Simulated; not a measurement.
## EuTiN2, relaxation

The input file (plane waves):

```yaml
crystal:
  lattice:
    - [4.08053941, 0.0, 0.0]
    - [0.0, 3.74592864, 0.0]
    - [0.0, 0.0, 7.8190047]
  atoms:
    - { symbol: Eu, position: [0.086, 0.0, 0.849] }
    - { symbol: Eu, position: [0.586, 0.5, 0.151] }
    - { symbol: Ti, position: [0.082, 0.0, 0.41] }
    - { symbol: Ti, position: [0.582, 0.5, 0.59] }
    - { symbol: "N", position: [0.5884, 0.0, 0.4726] }
    - { symbol: "N", position: [0.0884, 0.5, 0.5274] }
    - { symbol: "N", position: [0.1197, 0.0, 0.1627] }
    - { symbol: "N", position: [0.6197, 0.5, 0.8373] }
kpoints:
  mp_grid: { grid: [5, 5, 3], shift: [0, 0, 0] }
magnetization:
  spin_polarized: true
scf:
  occupations: { method: fermi_dirac, width: 0.0483 }
  lower_state_search: "off"
hamiltonian:
  pseudopotentials: { kind: paw }
  xc: pbe
  hubbard:
    projectors: all-electron-ortho-atomic
    sites:
      - { species: Eu, l: f, u_eff: 2.9 }
      - { species: Ti, l: d, u_eff: 2.62 }
basis:
  ecutwfc: 420
  fft_grid_basis: typed
relax:
  max_steps: 40
  cell: { p_target: 0.0 }
  f_tol: 0.03
output:
  forces: true
  stress: true
  eigenvalues: true
  bader: true
  populations: true
  elf: true
  write_potential: true
  volumetric_format: npy
  dos:
    e_range: [-12, 8]
    de: 0.05
    projected: { site_lists: { Eu: [Eu], "N": ["N"], Ti: [Ti] } }
  write_density: true
checkpoint:
  read: saved_state
```

Launch command:

```bash
dft run input.yaml --threads 2 --pin off --max-ram 4096MiB --backend cpu --events-out ev --progress --plain --runs-dir out
```

Origin of the cell: a known structure type with other elements, at an estimated volume, so it need not be a known compound.

The saved state is a converged single point of the same cell, with its larger moments on Eu1 up, Eu2 up.

Steps («new basis» is an SCF on plane waves selected anew at the same cell):

| step | ΔF (meV/atom) | max force component (eV/Å) | P (GPa) | volume (Å³) | SCF iterations | step was |
| --- | --- | --- | --- | --- | --- | --- |
| 1 | 0.0 | 1.245 | -6.29 | 119.52 | 11 | accepted |
| 2 | 10.8 | 1.220 | 0.62 | 112.66 | 13 | rejected |
| 3 | -23.2 | 0.994 | 3.19 | 113.60 | 14 | accepted |
| 4 | -30.7 | 0.150 | 0.06 | 114.93 | 12 | accepted |
| 5 | -32.0 | 0.137 | 0.11 | 115.13 | 9 | accepted |
| 6 | -32.8 | 0.078 | -0.28 | 115.79 | 11 | accepted |
| 7 | -33.1 | 0.005 | -0.02 | 115.54 | 8 | accepted |
| 8 | -32.4 | 0.005 | -0.09 | 115.54 | 10 | new basis |
| 9 | -32.4 | 0.005 | 0.00 | 115.53 | 9 | accepted |
| 10 | -32.4 | 0.004 | -0.04 | 115.59 | 13 | accepted |
| 11 | -32.4 | 0.025 | 0.02 | 115.52 | 11 | accepted |
| 12 | -32.5 | 0.025 | 0.02 | 115.52 | 7 | new basis |
| 13 | -32.5 | 0.001 | 0.00 | 115.58 | 9 | accepted |
| 14 | -32.5 | 0.001 | 0.00 | 115.58 | 7 | new basis |

The starting structure.

Space group Pmn2_1 (No. 31); the run's cell has a = 4.081 Å, b = 3.746 Å, c = 7.819 Å, α = 90.00°, β = 90.00°, γ = 90.00°. Shortest distances: N–Ti 1.94 Å, Eu–N 2.46 Å, N–N 2.80 Å, Ti–Ti 3.11 Å, Eu–Ti 3.42 Å.

The relaxed structure.

Space group Pmmn (No. 59); the run's cell has a = 3.899 Å, b = 3.861 Å, c = 7.677 Å, α = 90.00°, β = 90.00°, γ = 90.00°. Shortest distances: N–Ti 1.86 Å, Eu–N 2.50 Å, N–N 2.74 Å, Ti–Ti 3.06 Å, Eu–Ti 3.31 Å.

```
CELL_PARAMETERS angstrom
3.89879 0.00000 0.00000
0.00000 3.86138 0.00000
0.00000 0.00000 7.67729
ATOMIC_POSITIONS crystal
Eu 0.09401 0.00000 0.84373
Eu 0.59401 0.50000 0.15627
Ti 0.09403 0.00000 0.41201
Ti 0.59403 0.50000 0.58799
N 0.59403 0.00000 0.49662
N 0.09403 0.50000 0.50338
N 0.09403 0.00000 0.16939
N 0.59403 0.50000 0.83061
```

```
Free energy lowered by                                  : 32.5 meV/atom
Volume change                                           : -3.29 %
Final pressure                                          : 0.00 GPa
Relaxation steps listed                                 : 14
Site moments at the end (small spheres, which read low) : Eu1 +6.7, Eu2 +6.7 μB
Total moment                                            : 13.95 μB
```

Caveats: no spin-orbit coupling, though heavy elements are present; the k mesh is coarse if the cell is a metal; the magnetic state was chosen at the start cell and may not be the lowest after relaxing; the relaxation held the start's symmetry, so the end may be a saddle point.

Time: 5.7 min on 2 threads of Arm Neoverse V2 (shared host), peak memory 0.6 GiB, from a saved density.
